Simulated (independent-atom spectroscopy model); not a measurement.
# Microprobe k-ratios of TbAl₁₀Fe₂

Material: TbAl₁₀Fe₂, density 4.528 g/cm³ (from a DFT-relaxed cell). k-ratios are calculated against notional pure-element standards by Monte Carlo with 8000 tracks; absorption is included, secondary fluorescence is not, and H to Be give no line.

Input settings:

```yaml
task: "epma"
elements: ["Tb", "Al", "Fe"]
counts: [1, 10, 2]
density: 4.528   # g/cm^3
beam_energy: 15.0   # keV
take_off_angle: 40   # deg
```

Beam 15 keV at normal incidence, take-off angle 40°.

```
 line  mass share (%)  k-ratio  k / mass fraction  escaping fraction  mean depth (nm)
Tb Lα            29.4    0.236               0.80               0.97              280
Al Kα            49.9    0.333               0.67               0.55              400
Fe Kα            20.7    0.204               0.99               0.98              290
```

Run: 0.60 s of CPU time on 1 thread of Intel(R) Xeon(R) Processor @ 2.60GHz (shared host), peak memory 0.87 GiB. The time includes the standards where they had not yet been cached.
